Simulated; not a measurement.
With plane-wave PAW LDA, InPt3 in the Cu3Au type structure (Pm-3m) relaxes to a = 3.964 Å. In has 12 nearest neighbours from 2.80 Å (cuboctahedral); Pt has 12 nearest neighbours from 2.80 Å (cuboctahedral). Against the elements it lies at -0.38 eV/atom, with no fitted shifts.

Electronic character: metallic (no gap).

An equation-of-state fit gives a bulk modulus of 245 GPa. The relaxed-ion elastic constants in GPa are C11 = 320, C12 = 208, C44 = 101. The elastic constants imply a Debye temperature near 277 K. The highest mode at Γ lies at 192 cm⁻¹.

The workflow started from a Materials Project entry (that database holds measured and hypothetical structures alike); the Crystallography Open Database files this formula in space group No. 221, but the cells were not matched. Its standing as an ambient phase is unchecked. The LDA relaxation kept the symmetry of its start; of distortions, only those at the zone centre were tested. The run is not spin-polarised. As this level gives no gap, shear constants depend on the k-mesh and smearing (Fermi–Dirac, 0.1 eV here). As this level gives no gap, phonon frequencies hold no LO–TO term and depend on the k-mesh and smearing (Fermi–Dirac, 0.1 eV here). The references are the lowest solids computed at this level, not always the standard phases. Spin–orbit coupling is left out wherever it is not named.

Potentials: the later of the program's two PAW sets.
